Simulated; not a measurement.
A starting guess for SiRu:

```yaml
crystal:
  lattice:
    - [-1.61562, 1.61562, 5.46970]
    - [1.61562, -1.61562, 5.46970]
    - [1.61562, 1.61562, -5.46970]
  atoms:
    - { symbol: Ru, position: [0.50000, 0.50000, 0.00000] }
    - { symbol: Ru, position: [0.25000, 0.75000, 0.50000] }
    - { symbol: Si, position: [0.91600, 0.91600, 0.00000] }
    - { symbol: Si, position: [0.66600, 0.16600, 0.50000] }
```

Task: What pressure and largest force component does DFT-PBE with PAW potentials find here?

Result: -4.3 GPa and 0.11 eV/Å.

Task: Cell and atoms are relaxed under the start's symmetry. What changes?

Result: The volume shrinks by 1.8 % and the energy changes by -40 meV/atom; space group I4_1md. Structure at the end of this first relaxation, on a coarse k-mesh:
```yaml
crystal:
  lattice:
    - [-1.54567, 1.54567, 5.86965]
    - [1.54567, -1.54567, 5.86965]
    - [1.54567, 1.54567, -5.86965]
  atoms:
    - { symbol: Ru, position: [0.50321, 0.50321, 0.00000] }
    - { symbol: Ru, position: [0.25321, 0.75321, 0.50000] }
    - { symbol: Si, position: [0.91279, 0.91279, 0.00000] }
    - { symbol: Si, position: [0.66279, 0.16279, 0.50000] }
```

The cell is a constructed one: a structure type filled with these elements; neither database checked (COD, Materials Project) lists it. Whether it is the stable phase at ambient conditions was not checked. Symmetry was held in the PBE relaxation; its stability against distortions is not shown here. The run is not spin-polarised.

Potentials: the later of the program's two PAW sets.
